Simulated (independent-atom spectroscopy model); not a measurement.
**X-ray reflectivity of B₄C / MgO**

Simulated: specular X-ray reflectivity by Parratt recursion with Névot-Croce roughness and Henke factors; no beam divergence or background; θ is the grazing angle of incidence, not 2θ. Photon energy 6930.3 eV; layers from the top.

```
layer  density (g/cm³)  thickness (nm)  roughness of its top (nm)
  B₄C             2.27             9.4                       0.46
  MgO             3.58       substrate                       0.21
```

```tsv
θ (°)	log₁₀ R
0.1	0.00
0.15	0.00
0.2	0.00
0.25	-0.01
0.3	-0.03
0.35	-1.77
0.4	-2.46
0.45	-2.05
0.5	-1.98
0.55	-2.05
0.6	-2.19
0.65	-2.40
0.7	-2.68
0.75	-3.08
0.8	-3.68
0.85	-4.77
0.9	-4.13
0.95	-3.66
1	-3.47
1.05	-3.40
1.1	-3.43
1.15	-3.52
1.2	-3.69
1.25	-3.96
1.3	-4.37
1.35	-5.12
1.4	-6.02
1.45	-4.89
1.5	-4.50
1.55	-4.32
1.6	-4.26
1.65	-4.28
1.7	-4.37
1.75	-4.54
1.8	-4.82
1.85	-5.26
1.9	-6.17
1.95	-6.36
2	-5.49
2.05	-5.15
```

The reflectivity stays below one half from 0.35° on. Away from its ends the grid shows 4 minima deeper than 0.02 in log₁₀ R, and log₁₀ R is -5.1 at 2.05°.
